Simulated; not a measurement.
Starting cell, PbS (rock salt):

```
PbS
1.0
    0.00000     6.00918     6.00918
    3.00459     3.00459     6.00918
    3.00459     3.00459     0.00000
Pb S
2 2
Direct
  0.00000   0.00000   0.00000
  0.50000   0.00000   0.00000
  0.00000   0.50000   0.50000
  0.50000   0.50000   0.50000
```

The atoms are displaced by Q × the pattern below (from a DFPT mode at X = (0.5, 0.5, 0.0), largest move 1; Q in Å), at fixed cell. It is one choice among 2 degenerate patterns. (q is in reciprocal vectors of the primitive cell; the cell shown is doubled to hold the pattern.)

| atom | x | y | z |
|---|---|---|---|
| Pb1 | 0.000 | -1.000 | 0.000 |
| Pb2 | 0.000 | 1.000 | 0.000 |
| S3 | 0.000 | -0.088 | 0.000 |
| S4 | 0.000 | 0.088 | 0.000 |

Computed with PBE (plane waves to 420 eV, PAW, scalar-relativistic). k mesh 10×10×10 (Γ-centred), Fermi-Dirac smearing 0.05 eV. Energies are smeared free energies. PbS was relaxed with its symmetry unable to fall. Spin-orbit coupling is left out, though Pb is heavy. The relaxation of PbS began in P3_121 and ended in this group. The zero of ΔE is the undisplaced structure.

| Q (Å) | ΔE (eV/cell) |
|---|---|
| -0.100 | 0.0108 |
| -0.067 | 0.0046 |
| -0.033 | 0.0011 |
| 0.000 | 0.0000 |
| 0.033 | 0.0011 |
| 0.067 | 0.0046 |
| 0.100 | 0.0108 |

Task: Which DFPT wavenumber at X = (0.5, 0.5, 0.0) belongs to this mode?
(A) 105 cm⁻¹
(B) 84 cm⁻¹
(C) 36 cm⁻¹

Result: C, 36 cm⁻¹. The curvature of the scan gives 36 cm⁻¹

(For displaced atoms, the force is minus the slope of the energy, and its curvature is a force constant, which sets phonon frequencies.)
